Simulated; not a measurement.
Values for one crystal, relaxed and computed with HSE06 (plane waves, PAW); other levels are named.

```yaml
volume_per_atom: 10.73 Å³
band_gap: 5.57 eV (indirect)
smallest_direct_gap_on_the_standard_path: 6.12 eV
valence_band_maximum: off the standard path, at k = (-0.076, 0.245, -0.409) in fractions of the reciprocal vectors
conduction_band_minimum: at Γ
```

Task: Which compound is it?
A) BN, R3m (B on 3a, N on 3a)
B) SrHfN2, R-3m (Sr on 3a, Hf on 3b, N on 6c)
C) CrN, nearly rock salt
D) TaCuN2, R-3m (Ta on 3b, Cu on 3a, N on 6c)

Result: A, BN, R3m (B on 3a, N on 3a)

The cell was started from a structure type filled with these elements and relaxed to flat layers, the structure of rhombohedral BN, a known polymorph; the usual phase is hexagonal BN (space group No. 194). HSE06 lacks dispersion forces, so the layers lie too far apart and the volume is too large; the gap and band edges are those of this widened cell. The cell was relaxed with HSE06 under the symmetry of its start; its stability against distortions is not shown here. The volume moved by 95 % from the start of the relaxation. The hybrid was solved on a coarse mesh, the path and, where they were found, the r²SCAN edge points; its band edges are the extreme levels among these.

Potentials: the later of the program's two PAW sets.
